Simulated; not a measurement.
Bi2Te3 — ²⁰⁹Bi NMR of the central transition

Cell: a Materials Project structure (computed, not necessarily an observed phase) whose atoms were relaxed with PBE, the cell held.

```
CELL_PARAMETERS angstrom
2.20907 1.27540 10.75243
-2.20907 1.27540 10.75243
0.00000 -2.55081 10.75243
ATOMIC_POSITIONS crystal
Bi 0.60262 0.60262 0.60262
Bi 0.39738 0.39738 0.39738
Te 0.78444 0.78444 0.78444
Te 0.00000 0.00000 0.00000
Te 0.21556 0.21556 0.21556
```

Atom numbers follow the list; atoms alike are taken as one site, whose name carries the number of the first.

Method: Kohn–Sham DFT, PBE, plane waves and PAW, scalar-relativistic, 420 eV cutoff, Γ-centred 9×9×9 k-points, Fermi–Dirac smearing 0.01 eV.

²⁰⁹Bi has I = 9/2 and Q = -516.0 mb (Pyykkö 2018); at 18.8 T its Larmor frequency is ν₀ = 130.9 MHz (from the bare nuclear moment; shielding lowers the observed one by a per cent or two). Only the quadrupole interaction is simulated: positions count from each site's isotropic chemical shift, and J coupling is left out, as are shift anisotropy and dipolar coupling, which fast spinning averages.

(1) Simulate the second-order pattern (fast magic-angle spinning, Gaussian broadening 0.6 kHz) of site Bi (6 Te at 3.08–3.28 Å).

Results:

(1) The calculation gives C_Q = -25.4 MHz and η = 0.00, so ν_Q = 1.06 MHz and the centre of gravity lies at -52.1 ppm (-6.82 kHz).

offset (kHz), height and a bar:
```
   -17.73          0 
   -17.20          1 
   -16.68          4 #
   -16.16          5 #
   -15.64          5 #
   -15.12          5 ##
   -14.59          5 ##
   -14.07          5 ##
   -13.55          6 ##
   -13.03          6 ##
   -12.51          6 ##
   -11.98          6 ##
   -11.46          7 ##
   -10.94         33 ##########
   -10.42         79 ########################
    -9.90         56 #################
    -9.37         44 #############
    -8.85         39 ############
    -8.33         37 ###########
    -7.81         35 ###########
    -7.29         35 ##########
    -6.76         35 ##########
    -6.24         35 ###########
    -5.72         36 ###########
    -5.20         38 ###########
    -4.68         41 ############
    -4.15         45 ##############
    -3.63         54 ################
    -3.11         75 ######################
    -2.59        100 ##############################
    -2.07         26 ########
    -1.54          0
```

An axis of threefold or higher order runs through Bi, so V_zz lies along it and η is zero.

Spin–orbit coupling is left out, which by the program's warning shifts gradients at and beside heavy atoms such as Bi by some per cent, and by up to a factor of two. Newer work puts Q(²⁰⁹Bi) near −420 mb, which would lower these couplings by about a fifth.

The run behind this (5 atoms in its input) took 3.5 min of wall time on one thread of Arm Neoverse N1, with a peak memory of 0.86 GiB. Command: `dft run input.yaml --threads 1 --pin off --max-ram 3072MiB --backend cpu --events-out ev --progress --plain --runs-dir out`. The host was shared with other jobs. The program was a development build.
